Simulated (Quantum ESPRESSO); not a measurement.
Field gradients of RbCaH$_{3}$ from the PAW reconstruction of the field gradient on a scalar-relativistic PBE ground state (a modified build of Quantum ESPRESSO, JTH datasets). The input of pw.x:

```
&CONTROL
  calculation = 'scf'
  prefix = 'x'
  pseudo_dir = './pseudo'
  outdir = './out'
  tprnfor = .true.
/
&SYSTEM
  ibrav = 0
  nat = 5
  ntyp = 3
  ecutwfc = 60
  ecutrho = 240
  occupations = 'fixed'
  nbnd = 15
/
&ELECTRONS
  conv_thr = 1e-11
/
ATOMIC_SPECIES
Rb 85.468 Rb.GGA_PBE-JTH.UPF
Ca 40.078 Ca.GGA_PBE-JTH.UPF
H 1.008 H.GGA_PBE-JTH.UPF
CELL_PARAMETERS angstrom
    4.475760300000     0.000000000000     0.000000000000
    0.000000000000     4.475760300000     0.000000000000
    0.000000000000     0.000000000000     4.611389400000
ATOMIC_POSITIONS crystal
Rb     0.000000000000     0.000000000000     0.000000000000
Ca     0.500000000000     0.500000000000     0.500000000000
H      0.500000000000     0.000000000000     0.500000000000
H      0.000000000000     0.500000000000     0.500000000000
H      0.500000000000     0.500000000000     0.000000000000
K_POINTS automatic
5 5 5 0 0 0
```
The cell was made here from a computed Materials Project entry: strained by +2 % along the cube axis and by -1 % across it, atoms relaxed (PBE without dispersion, pw.x of Quantum ESPRESSO, symmetry kept). The parent is RbCaH3 in Pm-3m; whether this form has been observed was not checked. Stability against distortions was not tested.

Vzz is the sum of three terms, each taken along its main axis: the smooth valence density, the ions (nucleus and frozen core) with the augmentation charges of all other spheres, and the all-electron minus smooth density in the atom's own sphere. The split hangs on the datasets.  Cores are frozen. Against all-electron runs on small test molecules, this scheme's |Vzz| missed by −3 to +1 % on H. Ca had no test against all-electron runs.

```tsv
site	smooth valence density	ions and other spheres	own sphere	Vzz (a.u.)
Ca (atom 2)	0.005	-0.005	?	?
H1 (atoms 3, 4)	-0.294	0.339	?	?
H2 (atom 5)	-0.250	0.286	?	?
```

**Question.** What belongs in the gaps?

**Answer.** 
- Ca (atom 2), own sphere: 0.102
- Ca (atom 2), Vzz (a.u.): 0.103
- H1 (atoms 3, 4), own sphere: 0.000
- H1 (atoms 3, 4), Vzz (a.u.): 0.045
- H2 (atom 5), own sphere: 0.000
- H2 (atom 5), Vzz (a.u.): 0.036
